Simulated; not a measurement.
CsAlMo$_{2}$O$_{8}$:
```
CELL_PARAMETERS angstrom
      5.57820     0.00000     0.00000
     -2.78910     4.83087     0.00000
      0.00000     0.00000     8.00946
ATOMIC_POSITIONS crystal
  Cs 0.00000 0.00000 0.00000
  Al 0.00000 0.00000 0.50000
  Mo 0.33333 0.66667 0.70613
  Mo 0.66667 0.33333 0.29387
  O  0.33333 0.66667 0.92166
  O  0.66667 0.33333 0.07834
  O  0.15824 0.31647 0.63862
  O  0.84176 0.68353 0.36138
  O  0.68353 0.84176 0.63862
  O  0.31647 0.15824 0.36138
  O  0.15824 0.84176 0.63862
  O  0.84176 0.15824 0.36138
```

Relaxed with PBEsol.

Problem. Give charges and volumes of the independent atoms from Bader basins, PBEsol in a plane-wave PAW code.

Solution. 

```tsv
atom	Bader charge (e)	Bader volume (Å³)
Cs1	+0.90	34.6
Al2	+2.57	3.2
Mo3	+2.60	12.1
O5	-0.92	20.0
O7	-1.14	16.6
```

Summed over all atoms, these volumes fall short of the cell volume: part of the cell is assigned to no atom.

Space group P-3m1. The first step of the workflow began from a Materials Project structure, measured or hypothetical; the Crystallography Open Database files this formula in space group No. 164, but the cells were not matched. Whether it is the stable phase at ambient conditions was not checked. Symmetry was held in the PBEsol relaxation; its stability against distortions is not shown here. The run is not spin-polarised. No Hubbard U is applied. Spin–orbit coupling is left out wherever it is not named.

Potentials: the later of the program's two PAW sets.
